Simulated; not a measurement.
A decomposition energy, worked out: KHgF2

Theory: DFT PBE, scalar-relativistic, plane waves, PAW. Settings: cutoff 420 eV, Γ-centred meshes spaced at most about 0.3 Å⁻¹, and about 0.25 Å⁻¹ or finer for metals (2π included), Gaussian smearing. No spin polarisation.

The zero of energy is the elements' standard structures at the same level (F₂ as a molecule); no fitted shifts are applied. The references include crystalline Hg.

These are static total energies at zero pressure. Weakly bound directions are ill-defined at this level, which has no dispersion term (HgF I4/mmm). Spin–orbit coupling, which can matter for Hg, is left out. In KHgF2 P6/mmm an odd number of electrons in the primitive cell allows no gap without spin; a larger cell or a magnetic state could open one. A magnetic state wasn't ruled out in cells without spin, among them KHgF2 P6/mmm.

A trial structure of KHgF2 (reached from: K between sheets of the AgF2 type, stage 1; relaxed: space group P6/mmm (No. 191), a = 4.917 Å, c = 9.206 Å) has a formation energy of -1.377 eV/atom. At its composition the lowest mixture among the elements and 15 reference phases computed alike (known compounds that weren't computed, and may change it: KF5) consists of these:

```
       phase  source  ΔE_f (eV/atom)
HgF (I4/mmm)     COD          -1.206
  KF (Fm-3m)     COD          -2.713
```

Question: Write the balanced decomposition and find its energy per atom, per formula unit and per mole of formula units.

Answer: Balancing K, Hg and F gives KHgF2 → HgF + KF. The left side holds 4 atoms, and the products take 2/4 (HgF) and 2/4 (KF) of them. The mixture therefore lies at 2/4 × (-1.206) + 2/4 × (-2.713) = -1.960 eV/atom. The reaction energy is -1.960 − (-1.377) = -0.583 eV/atom. Times 4 atoms that is -2.332 eV per KHgF2, and times 96.485 it is -225 kJ per mole of KHgF2. Decomposition is downhill, so the trial structure is unstable against this mixture.
